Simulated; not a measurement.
Screening note. Bulk modulus and its pressure derivative give the pressure that a small compression needs; a soft, simple solid makes a sensitive pressure gauge, a stiff one a good anvil or seat.

Si serves as the reference. Hydrostatic compression by 5 % of the volume (V₀/V = 1.0526), no change of phase.

Levels of theory: B₀, B₀′: r²SCAN, Birch–Murnaghan fit of energy against volume; volume per atom: r²SCAN, relaxed cell.

Runs started from generated or typed cells of the structure named: NbSi2; Si; NbP; LiNbO3; ZnSiP2; BAs. Spin–orbit coupling is left out unless named.

Model: linear estimate = B₀ × compression; P = (B₀/B₀′)[(V₀/V)^B₀′ − 1]; modulus under load = B₀ + B₀′P; relative pressure = P/P_ref.

```tsv
crystal	B₀ (GPa)	B₀′	V (Å³/atom)	linear estimate (GPa)	Murnaghan pressure (GPa)	modulus there (GPa)	pressure (relative)
NbSi2 (P6₂22)	182	4.4	14.56	9.1	15.18	249	2.7
Si (diamond type), reference	96.8	4.2	20.17	4.8	5.537	120	1.00
NbP (I4₁md)	193	4.1	15.96	9.7	11.01	238	1.99
LiNbO3	112	5.6	10.58	5.6	6.650	149	1.20
ZnSiP2 (chalcopyrite)	93.5	4.4	18.91	4.7	5.377	117	0.97
BAs (zinc blende)	141	4.1	13.69	7.1	8.044	174	1.45
```

Question: In one row the value of «Murnaghan pressure (GPa)» was worked out wrongly and carried along the row. Which row, and what follows once it is corrected?

Answer: The row of NbSi2 shows 15.18. From its own inputs, P = (182/4.4) × (1.0526^4.4 − 1) = 10.47 GPa. Carried on: modulus there: 182 + 4.4 × 10.47 = 228 GPa; relative pressure: 10.47/5.537 = 1.89. The other rows agree with the rules.

With the correction: Ranking by relative pressure, highest first: NbP (1.99 ± 0.10) ≈ NbSi2 (1.89 ± 0.097), BAs (1.45 ± 0.074), LiNbO3 (1.20 ± 0.061), Si (1.00 ± 0.051) ≈ ZnSiP2 (0.97 ± 0.050). The ± follows from allowances picked for this note (B₀ 5 %, B₀′ 0.4), carried to first order and added in quadrature, each row's own inputs moving alone; ≈ joins neighbours closer than their two ± added in quadrature.

B₀′ is the least certain number of such a fit, often by half a unit. Where several phases of a formula are at hand, those over 0.1 eV/atom above the lowest were not drawn (by r²SCAN where it compared them, else by the largest value; a layered or molecular lowest phase counts only with a dispersion term); other phases could lie lower still. Values belong to the structures named, which need not be the stable ones; other polymorphs differ. Rows were sampled with a lean to familiar crystals, related or not, whatever their agreement with measurement; tables with many equal figures were not kept. Limits of the draw: no layered crystals, B₀′ of 2 to 8; no unfamiliar magnets, and cubic perovskites only if shown or known to be stable. As a rule kept out of such tables: 4f compounds, open-shell compounds run without a Hubbard term, cells found unstable in the tests at hand, cells close to a higher symmetry, and runs set to a pressure or over 12 % in volume from the crystal's fullest run.
